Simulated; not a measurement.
CsNaTiO₃ in space group Cmcm (No. 63; Pearson symbol oS24) at seven volumes, LDA (plane waves, PAW), shape and atoms relaxed at each. One row is withheld.

```
V (Å³/atom)  P (GPa)  gap on the k-mesh (eV)
-----------  -------  ----------------------
13.481          8.36                    3.35
13.925          5.02                    3.38
14.370          2.26                    3.39
14.814          0.00                    3.41
15.259         -1.82                    3.42
15.703             ?                       ?
16.148         -3.54                    3.42
```

**Question.** Fit the shown pressures and predict the withheld one.

**Answer.** P = (3/2)B₀(x^(7/2) − x^(5/2))[1 + (3/4)(B′ − 4)(x − 1)] with x = (V₀/V)^(2/3). Least squares on the six rows gives V₀ = 14.819 Å³/atom, B₀ = 61.3 GPa, B′ = 8.26. At V = 15.703, x = 0.9621 and P = -2.78 GPa. The run itself gave -3.05 GPa.

**Question.** Do the same for the gap.

**Answer.** A parabola in y = ln(V/V₀) gives E_g = 3.41 + (0.4)y + (-3)y² eV; at y = 0.0579 that is 3.42 eV. The run gave 3.42 eV.

The first step of the workflow began from a Materials Project structure, measured or hypothetical; the Crystallography Open Database copy checked does not list it. Whether it is the stable phase at ambient conditions was not checked. The LDA relaxation kept the symmetry of its start; of distortions, only those at the zone centre were tested. No spin polarisation was allowed. Spin–orbit coupling is left out wherever it is not named.

Potentials: the later of the program's two PAW sets.
